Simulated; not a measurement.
**Li3Al: what symmetry allows forces and stress to be**

```
Li Al
1.0
    -2.00696    1.86449    4.56691
     1.86449   -2.00696    4.56691
     1.86532    1.86532   -4.63056
Li Al
3 1
Direct
  0.75259 0.24193 0.50124
  0.24193 0.75259 0.50124
  0.48920 0.48920 0.95701
  0.01627 0.01627 0.04051
```

The calculation used an electronic-structure code, DFT PBEsol, scalar-relativistic, plane waves, PAW.

Plane waves to 420 eV, a k mesh through Γ of 12×12×14 on the computed 4-atom cell and Gaussian smearing (0.10 eV); no spin polarisation.

This distorted cell has space group Cm, with 2 operations.

**Question.** Without a calculation: in which directions can each atom feel a force?

**Answer.** A force must be left unchanged by every operation that keeps its atom in place, so it lies in the space that those operations leave fixed. Atoms that the group maps onto each other feel forces of one size.
```
atom site symmetry operations at the site equivalent to atom allowed force (Cartesian)
 Li1              1                       1                   1                               any direction
 Li2              1                       1                   1                               any direction
 Li3              m                       2                   3  in the plane normal to (-0.71, 0.71, 0.00)
 Al4              m                       2                   4  in the plane normal to (-0.71, 0.71, 0.00)
```

That leaves 7 independent force components of 12, tied by 2 conditions that the forces sum to zero, so 5 remain. A relaxation in this cell that keeps the symmetry moves the atoms in these directions alone.

**Question.** And the stress tensor?

**Answer.** It must be invariant under the point group, which leaves 4 independent components: xx = yy, yz = xz.

**Question.** Do the computed values obey this?

**Answer.** Yes. Forces (eV/Å):
```
Li1  0.087 -0.058  0.119
Li2 -0.058  0.087  0.119
Li3  0.752  0.752 -0.160
Al4 -0.781 -0.781 -0.077
```

Stress (GPa, compression positive, xx yy zz yz xz xy): 3.76 3.76 -1.75 1.00 1.00 4.95. The program imposes the same operations on density, forces and stress, so this confirms the analysis and is no independent test of the calculation.

Time and hardware: the PBEsol single point behind this (4 atoms in its input) needed 35 s of wall time on one thread (processor not recorded). The command was `dft run input.yaml --threads 1 --pin off --max-ram 1331MiB --backend cpu --events-out ev --progress --plain --runs-dir out`. The program was a development build.
